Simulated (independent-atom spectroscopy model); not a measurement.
Calculated for a thin film: kinematic factor at the mean atomic weight, Rutherford cross section in the laboratory frame with L'Ecuyer screening, area = atoms × cross section. Energy loss, isotope splitting and nuclear resonances are left out, resolution is ideal, and atoms about as light as the ion give no peak. Conditions: 2.3 MeV ⁴He ions, scattering angle 120°.

Q: Every element of the compound shows at least one peak. Which elements are present, and in what ratio?

| energy (keV) | relative intensity |
| --- | --- |
| 1636 | 48.8 |
| 1903 | 40.9 |
| 1998 | 100.0 |

In this model the signal per atom, relative to the largest, is 0.209 for the peak at 1636, 0.614 for the peak at 1903, 1.00 for the peak at 1998.

A: Rb₃Cu₂Cl₇. Assignments: 1636 Cl, 1903 Cu, 1998 Rb. Intensity over signal per atom gives Cl 48.8/0.209 ≈ 230, Cu 40.9/0.614 ≈ 67, Rb 100.0/1.00 ≈ 100, in the ratio 7 : 2 : 3.
